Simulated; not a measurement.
Given:

GeO₂:
```cif
data_Ge3O6
_chemical_formula_sum 'Ge3 O6'
_space_group_name_H-M_alt 'P 1'
_space_group_IT_number 1
_cell_length_a 5.06390
_cell_length_b 5.06390
_cell_length_c 5.69961
_cell_angle_alpha 90.000
_cell_angle_beta 90.000
_cell_angle_gamma 120.000
loop_
_space_group_symop_operation_xyz
  'x, y, z'
loop_
_atom_site_label
_atom_site_type_symbol
_atom_site_fract_x
_atom_site_fract_y
_atom_site_fract_z
_atom_site_occupancy
Ge1 Ge 0.45615 0.00000 0.66667 1
Ge2 Ge 0.00000 0.45615 0.33333 1
Ge3 Ge 0.54385 0.54385 0.00000 1
O1 O 0.40124 0.29535 0.76175 1
O2 O 0.29535 0.40124 0.23825 1
O3 O 0.70465 0.10589 0.42841 1
O4 O 0.59876 0.89411 0.90492 1
O5 O 0.89411 0.59876 0.09508 1
O6 O 0.10589 0.70465 0.57159 1
```

This is the HSE06-relaxed structure.

All from HSE06 (plane waves, PAW), unless another level is named. Give the gap with spin–orbit coupling.

5.48 eV (at the special points and the edges found without it).

Give the smallest direct gap on the standard path.

5.57 eV.

Next, the conduction-band minimum?

at Γ.

And the valence-band maximum?

at K.

Space group P3_221. Symmetry was held in the HSE06 relaxation. The hybrid was solved on a coarse mesh, the path and, where they were found, the r²SCAN edge points; its band edges are the extreme levels among these. Spin–orbit coupling is left out wherever it is not named.

Potentials: the later of the program's two PAW sets.
